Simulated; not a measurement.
Input file for the unnamed code:

Unnamed-code input:
```yaml
crystal:
  lattice:
    - [4.1034109859, 0.0, 0.0]
    - [-2.051705493, 3.553658156, 0.0]
    - [0.0, 0.0, 7.4068969511]
  atoms:
    - { symbol: Bi, position: [0.6666666667, 0.3333333333, 0.7991147055] }
    - { symbol: Bi, position: [0.3333333333, 0.6666666667, 0.2008852945] }
    - { symbol: Te, position: [0.0, 0.0, 0.5] }
    - { symbol: O, position: [0.6666666667, 0.3333333333, 0.1141630599] }
    - { symbol: O, position: [0.3333333333, 0.6666666667, 0.8858369401] }
kpoints:
  mp_grid: { grid: [8, 8, 4] }
basis: { xc_grid: 2 }
hamiltonian:
  xc: pbe
  pseudopotentials: { kind: paw }
scf:
  occupations: { method: gaussian, width: 0.01 }
relax:
  f_tol: 0.01
  max_steps: 60
  cell: { stress_tol: 0.008 }
output: { eigenvalues: true }
```

Output (shortened):

```
Relaxation: its limit of steps is 60 (relax.max_steps)
Pseudopotentials: kind: paw
Pseudopotential: Bi, paw, valence charge 15
Pseudopotential: Te, paw, valence charge 16
Pseudopotential: O, paw, valence charge 6
Functional definition: PBE
Crystal: 5 atoms, lattice volume = 108.008 Å³
Basis set: ecut = 420 eV, 2089 PW (Γ), exchange–correlation on 60×60×100 points (8 copies of the dense FFT grid, shifted against one another)
Bands: 35, of which v1, the nominal top of the filled ones, is band 29 counted from 1 (28 counted from 0)
Symmetry: 12 space group operations
Space group: P-3m1 (ITA 164), of the structure as read, at distance tolerance 4.8e-5 Å
k-points: 35 of 256
Initial wavefunctions: pseudopotential atomic-orbital guess
Eigensolver: davidson
Functional: x = pbe(κ = 0.804, μ = 0.2195149727645171), c = pbe(β = 0.06672455060314922)
all-band conjugate gradients solve this SCF's bands
SCF 1 converged in 7 iterations: F = -32906.980569 eV  dr2 = 5.52e-8
relax step   1: F+E_penalty+E_count = -32906.98056895 eV  Δ(F+E_penalty+E_count) = +0.000e0 eV  max|allowed force component| = 2.480e-3 eV/Å  Δτ_max = 0.0000 Å  P = +0.010 GPa  Ω = 108.008 Å³  (7 SCF iters, dr2 threshold 1.00e-7 eV, accepted)
density extrapolation: transplant  |δρ|_rms = 2.825e-2 e/Å³  SAD shift = 2.382e-3 e/Å³
Crystal: 5 atoms, lattice volume = 108.030 Å³
Initial density: handed on by an earlier stage of this run
Initial wavefunctions: those handed on with the density
SCF 2 converged in 6 iterations: F = -32906.980537 eV  dr2 = 5.67e-10
relax step   2: F+E_penalty+E_count = -32906.98053702 eV  Δ(F+E_penalty+E_count) = +3.194e-5 eV  max|allowed force component| = 8.163e-3 eV/Å  Δτ_max = 0.0020 Å  P = -0.012 GPa  Ω = 108.030 Å³  energy of the carried Pulay correction = -3.990e-5 eV  (6 SCF …
density extrapolation: transplant  |δρ|_rms = 2.824e-2 e/Å³  SAD shift = 1.377e-3 e/Å³
Crystal: 5 atoms, lattice volume = 108.010 Å³
SCF 3 converged in 6 iterations: F = -32906.980578 eV  dr2 = 2.53e-10
relax step   3: F+E_penalty+E_count = -32906.98057777 eV  Δ(F+E_penalty+E_count) = -4.075e-5 eV  max|allowed force component| = 4.737e-3 eV/Å  Δτ_max = 0.0011 Å  P = +0.007 GPa  Ω = 108.010 Å³  energy of the carried Pulay correction = -8.656e-6 eV  (6 SCF …
Crystal: 5 atoms, lattice volume = 108.010 Å³
Initial wavefunctions: pseudopotential atomic-orbital guess (no wavefunctions were taken with the density)
SCF 4 converged in 7 iterations: F = -32906.980607 eV  dr2 = 1.25e-12
relax step   4: F+E_penalty+E_count = -32906.98060715 eV  Δ(F+E_penalty+E_count) = -2.938e-5 eV  max|allowed force component| = 4.706e-3 eV/Å  Δτ_max = 0.0000 Å  P = +0.007 GPa  Ω = 108.010 Å³  stress off target by 1.01e-2 GPa  SCF on the basis re-selected at …
density extrapolation: transplant  |δρ|_rms = 2.824e-2 e/Å³  SAD shift = 4.569e-4 e/Å³
Crystal: 5 atoms, lattice volume = 108.012 Å³
SCF 5 converged in 6 iterations: F = -32906.980605 eV  dr2 = 3.86e-11
relax step   5: F+E_penalty+E_count = -32906.98060528 eV  Δ(F+E_penalty+E_count) = +1.871e-6 eV  max|allowed force component| = 2.325e-4 eV/Å  Δτ_max = 0.0003 Å  P =  0.000 GPa  Ω = 108.012 Å³  energy of the carried Pulay correction = -3.172e-6 eV  (6 SCF …
Crystal: 5 atoms, lattice volume = 108.012 Å³
SCF 6 converged in 6 iterations: F = -32906.980616 eV  dr2 = 6.90e-13
relax step   6: F+E_penalty+E_count = -32906.98061577 eV  Δ(F+E_penalty+E_count) = -1.049e-5 eV  max|allowed force component| = 2.339e-4 eV/Å  Δτ_max = 0.0000 Å  P = +0.000 GPa  Ω = 108.012 Å³  stress off target by 4.97e-3 GPa  SCF on the basis re-selected at …
SCF converged after 6 iterations
Free energy (F): -32906.980616 eV
Harris-Foulkes:  -32906.980616 eV  (|F-HF|=0.00e0)
Internal energy: -32906.980616 eV  (E = F + TS)
E sigma→0 (E₀):  -32906.980616 eV
Fermi energy:    10.538603 eV
--- Per-component energies (eV) ---
  E_band       = -416.151997
  E_kinetic    = 1129.336346
  E_local      = -4676.192902  (includes V_loc(G=0)·N_el)
  E_nonlocal   = 912.896251
  E_hartree    = 1911.818869
  E_xc         = -576.149964
  E_vxc        = -582.642901  (∫ρ·V_xc dr)
  E_paw        = -26303.464488  (= ΣΔE_a)
  E_vpaw       = -1023.190158  (= ΣTr[D̂ρ^β])
  E_aug_tail   = 0.003627  (compensation charges beyond the density's cutoff)
  E_ewald      = -5305.228354
  E_smearing   =  0.000000  (= −TS)
  E_closure    = 0.000000  (closes the sum)
  Σ components = -32906.980616   (vs F -32906.980616, Δ=0.00e0)
--- Forces (eV/Å), atoms counted from 1 ---
  atom   1  Bi     0.00000000     0.00000000     0.00023385
  atom   2  Bi     0.00000000     0.00000000    -0.00023385
  atom   3  Te     0.00000000     0.00000000     0.00000000
  atom   4  O      0.00000000     0.00000000     0.00009665
  atom   5  O      0.00000000     0.00000000    -0.00009665
  max |Σ_I F_I| component: 7.40e-17 eV/Å
--- Stress (GPa, compression-positive) ---
       -0.002479       0.000000       0.000000
        0.000000      -0.002479       0.000000
        0.000000       0.000000       0.004966
  P = ⅓ Tr σ = 0.0000 GPa (0.000 kbar)
  The stress holds the Pulay correction. Without it, at fixed plane waves, as pw.x and ABINIT print it: P = -0.2446 GPa
  The stress includes an estimate of the error left by incomplete SCF convergence (largest component  0.0000 GPa; it does not cover the PAW one-centre terms).
--- Band table (eV; the first three rows and the last of 35) ---
  k-point 0: bands = ["-25.6878", "-25.6770", "-25.6770", "-25.6313", "-25.6313", "-13.0165", "-12.9687", "-12.9687", "-12.9686", "-12.9686", "-12.9235", "-12.9234", "-12.9234", "-12.8947", "-12.8947", "-8.5880", "-7.1388", "-1.5433", "-0.5856", "2.3766", …
  k-point 1: bands = ["-25.6878", "-25.6770", "-25.6770", "-25.6313", "-25.6313", "-13.0169", "-12.9692", "-12.9692", "-12.9685", "-12.9685", "-12.9234", "-12.9234", "-12.9228", "-12.8945", "-12.8945", "-8.5841", "-7.1456", "-1.7868", "-0.0499", "2.0368", …
  k-point 2: bands = ["-25.6878", "-25.6770", "-25.6770", "-25.6313", "-25.6313", "-13.0174", "-12.9695", "-12.9695", "-12.9685", "-12.9685", "-12.9233", "-12.9233", "-12.9221", "-12.8942", "-12.8942", "-8.5801", "-7.1525", "-1.9416", "0.6374", "1.4480", …
  k-point 34: bands = ["-25.6862", "-25.6779", "-25.6776", "-25.6301", "-25.6291", "-13.0397", "-13.0234", "-12.9486", "-12.9430", "-12.9409", "-12.9338", "-12.9336", "-12.9001", "-12.8927", "-12.8909", "-7.6140", "-7.3998", "-0.6487", "-0.5024", "0.2889", …
  band table: 35 of 35 bands, residual norms ≤ 1.0e-3 eV
--- Relaxed structure (4 steps of the walk, 4 accepted, 2 SCFs on fresh bases) ---
  F+E_penalty+E_count = -32906.98061577 eV   max|allowed force component| = 2.339e-4 eV/Å   (the final SCF, on the basis selected at the relaxed cell)
to start a new deck from the relaxed geometry:
  cell:  # Å, volume = 108.0120 Å³
    - [4.102056001702519, 2.8857793358248198e-11, 0.0]
    - [-2.051028000876251, 3.5524847052063753, 0.0]
    - [0.0, -1.502170783360092e-19, 7.412048847223108]
  atoms:
    - { symbol: Bi, position: [0.6666666666666665, 0.3333333333333332, 0.7991201522619737] }
    - { symbol: Bi, position: [0.33333333333333326, 0.6666666666666665, 0.20087984773802622] }
    - { symbol: Te, position: [0.0, 0.0, 0.5] }
    - { symbol: O, position: [0.6666666666666665, 0.3333333333333332, 0.11406237896635751] }
    - { symbol: O, position: [0.33333333333333326, 0.6666666666666665, 0.8859376210336426] }
```

Cost: around 60 core-seconds (rough) on shared cores.

The start of the workflow was typed in or built on a structure type; neither database checked (COD, Materials Project) lists it. Its standing as an ambient phase is unchecked. Symmetry was held in the PBE relaxation; whether a distortion lowers the energy is not shown. Spin–orbit coupling is left out wherever it is not named.

Potentials: the later of the program's two PAW sets.

The unnamed code is a plane-wave DFT program.
